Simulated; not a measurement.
BIr (CsCl type), relaxed with PBEsol (plane waves, PAW): a = 2.7136 Å, b = 2.7136 Å, c = 2.7136 Å, α = 90.00°, β = 90.00°, γ = 90.00°.

- ΔH_f (eV/atom): 0.09
- B₀ by P(V) fit (GPa): 368

### Question
The same phase is relaxed and computed with r²SCAN in the same code. What are the cell and these values now?

### Answer
a = b = c = 2.7227 Å, α = β = γ = 90.00°.

ΔH_f (eV/atom): 0.18
B₀ by P(V) fit (GPa): 362

Constructed cells (a structure type filled with these elements, in neither database checked): BIr, CsCl type. Unstable at this level: BIr, CsCl type with PBEsol; BIr, CsCl type with r²SCAN. All cells were relaxed under the symmetry of their starts (and spin orders); stability against distortions was not tested throughout. Named crystals with no word on spin ran without spin polarisation. Spin–orbit coupling is left out wherever it is not named.

Potentials: the earlier of the program's two PAW sets. The files were generated under PBE; for other functionals the program regenerates the frozen cores, and for LDA and PBEsol the local potential too.

The program is a plane-wave DFT code.

Formation energies count from the lowest solids of the elements computed at the same level, not from gases.
